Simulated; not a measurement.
CuCl (zinc blende, F-43m) under volume change, the unnamed program at the HSE06 level (PAW), scaled uniformly.

| V (Å³/atom) | E − E(relaxed) (meV/atom) | P (GPa) | gap on the k-mesh (eV) |
|---|---|---|---|
| 18.395 | 28.4 | 5.50 | 2.47 |
| 19.002 | ___ | ___ | ___ |
| 19.608 | 2.8 | 1.51 | 2.38 |
| 20.215 | 0.0 | 0.00 | 2.35 |
| 20.821 | 2.4 | -1.26 | 2.32 |
| 21.427 | 9.2 | -2.31 | 2.29 |
| 22.034 | ___ | ___ | ___ |

Task: Complete the blanks.

Result: 
- 22.034, E − E(relaxed) (meV/atom): 19.6
- 22.034, P (GPa): -3.18
- 22.034, gap on the k-mesh (eV): 2.27
- 19.002, E − E(relaxed) (meV/atom): 11.8
- 19.002, P (GPa): 3.32
- 19.002, gap on the k-mesh (eV): 2.42

Task: What does a third-order Birch–Murnaghan fit give for V₀, B₀ and B′?

Result: V₀ = 20.21 Å³/atom, B₀ = 45.9 GPa, B′ = 5.1.

Task: How does the gap respond to pressure near equilibrium?

Result: dE_g/d ln V ≈ -1.1 eV, so dE_g/dP = −(dE_g/d ln V)/B₀ ≈ 24 meV/GPa (for the gap sampled on this mesh).

Symmetry was held in the HSE06 relaxation. No spin polarisation was allowed.

Potentials: the later of the program's two PAW sets.
